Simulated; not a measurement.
Q: Free-standing sheets of SnH, capped honeycomb (chair)-type layer and MoAs4Si2, MA2Z4 (prismatic core, outer Z over the empty site)-type layer are relaxed with plane-wave PAW r²SCAN+D4, and their levels computed with HSE06. Aligned at the vacuum level, what band offsets and what type of junction result?

A: SnH: VBM -5.26, CBM -4.08 eV; MoAs4Si2: VBM -5.13, CBM -4.26 eV. Valence offset 0.12 eV (MoAs4Si2 higher), conduction offset 0.18 eV (MoAs4Si2 lower): type I (straddling).

Mismatch of the primitive lattice constants: 4.648 against 3.587 Å, 29.6 %.

Natural alignment of Kohn–Sham levels: no interface dipole, strain or quasiparticle shift.

All cells were relaxed under the symmetry of their starts (and spin orders); stability against distortions was not tested throughout. Rows with no word on spin ran without spin polarisation. Scalar-relativistic: spin–orbit coupling is off unless named, which matters more the heavier the elements. Constructed layers (a layer type filled with these elements): SnH, capped honeycomb (chair)-type layer; MoAs4Si2, MA2Z4 (prismatic core, outer Z over the empty site)-type layer.

Potentials: the later of the program's two PAW sets.

Edges and masses are those of Kohn–Sham bands, whose gap is no quasiparticle gap.
